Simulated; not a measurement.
A starting guess for TePt:

```xyz
2
Lattice="3.3941 0.0000 0.0000 0.0000 3.3941 0.0000 0.0000 0.0000 3.3941" Properties=species:S:1:pos:R:3 pbc="T T T"
Pt     0.0000     0.0000     0.0000
Te     1.6971     1.6971     1.6971
```

What pressure does PBE (plane waves, PAW) find here?

6.2 GPa.

Cell and atoms are relaxed under the start's symmetry. What changes?

The volume grows by 4.4 % and the energy changes by -16 meV/atom; space group Pm-3m. Structure at the end of this first relaxation, on a coarse k-mesh:
```xyz
2
Lattice="3.4428 0.0000 0.0000 0.0000 3.4428 0.0000 0.0000 0.0000 3.4428" Properties=species:S:1:pos:R:3 pbc="T T T"
Pt     0.0000     0.0000     0.0000
Te     1.7214     1.7214     1.7214
```

The start of the workflow was typed in or built on a structure type; neither database checked (COD, Materials Project) lists it. COD files the formula under space group No. 166, 194, so this cell is another polymorph or a model. Its standing as an ambient phase is unchecked. The cell was relaxed with PBE under the symmetry of its start; its stability against distortions is not shown here. The run is not spin-polarised. Its formation energy is positive at this level, so the cell may be metastable or incomplete. Spin–orbit coupling is left out wherever it is not named.

Potentials: the earlier of the program's two PAW sets.
